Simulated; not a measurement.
The guess for Mn₃Cu is an ordering in P4/mmm (No. 123): Cu/Mn share the I sites of a database cell of I. Its size is a rough estimate.

```xyz
4
Lattice="3.0233 0.0000 0.0000 0.0000 3.0233 0.0000 0.0000 0.0000 5.6367" Properties=species:S:1:pos:R:3 pbc="T T T"
Mn    0.0000    0.0000    0.0000
Mn    0.0000    1.5116    2.8184
Mn    1.5116    0.0000    2.8184
Cu    1.5116    1.5116    0.0000
```

Level of theory: DFT PBE, scalar-relativistic, plane waves, PAW. Cutoff 420 eV, Gaussian smearing, Γ-centred meshes. Cell and atoms relax first on a coarse mesh and then on a finer one. In metals the finer mesh still leaves noise of several meV/atom or more. The steps can't lower the symmetry of their start, moments included. Collinear spin, starting moments -4 4 4 0 μB in the order of the atoms.

A guess keeps its type if space group and coordination stay and the shape of the cell changes little (axis ratios within about 15 %, angles within 6°); the volume may change.

**Question.** Does it keep its structure type, or change into something else?

**Answer.** It doesn't keep its type. The symmetry goes from P4/mmm (No. 123) to Pm-3m (No. 221). The end has the Cu3Au (L1_2) type. The volume per atom shrinks by 7.2 %, from 12.9 to 12.0 Å³. The shortest distance goes from 2.14 Å (Mn–Cu and Mn–Mn) to 2.57 Å (Mn–Cu and Mn–Mn). Counting neighbours within 15 % of an atom's shortest distance, the start has Cu 4, Mn 4 and the end Cu 12, Mn 12. In detail, at the end Mn has 4 Cu at 2.57 Å and 8 Mn at 2.57 Å; around Cu lie 12 Mn at 2.57 Å.

```cif
data_structure
_symmetry_space_group_name_H-M 'P 1'
_symmetry_Int_Tables_number 1
_cell_length_a 3.6296
_cell_length_b 3.6296
_cell_length_c 3.6296
_cell_angle_alpha 90.000
_cell_angle_beta 90.000
_cell_angle_gamma 90.000
_cell_volume 47.82
loop_
_atom_site_label
_atom_site_type_symbol
_atom_site_fract_x
_atom_site_fract_y
_atom_site_fract_z
_atom_site_occupancy
Mn1 Mn 0.00000 0.00000 0.50000 1
Mn2 Mn 0.00000 0.50000 0.00000 1
Mn3 Mn 0.50000 0.00000 0.00000 1
Cu1 Cu 0.50000 0.50000 0.50000 1
```

Energies over the elements count from the elements' standard structures at the same level, with no fitted energy shifts.

**Question.** At what energy does it end?

**Answer.** +0.15 eV/atom. It can't be a ground state, since the elements alone are lower.

The last run used collinear spin, a 14×14×14 mesh for its 4-atom cell and Gaussian smearing of 0.10 eV. The end has P4/mmm (No. 123) at a tolerance of 0.01 Å; the cell shown is made exact in the group found at 0.05 Å. Another magnetic order may lie lower. A structure relaxed within its symmetry needn't be a true minimum.

Wall times with 4 atoms in the input, where recorded: PBE single point, 22 s; PBE cell relaxation (3 runs), 53 s to 5.5 min each. They ran on one thread of Intel Xeon Platinum 8488C (Sapphire Rapids). Launch command: `dft run input.yaml --threads 1 --pin off --max-ram 2560MiB --backend cpu --events-out ev --progress --plain --runs-dir out`. The times give a sense of scale, and aren't a controlled comparison. The hosts were shared, and the program was a development build.
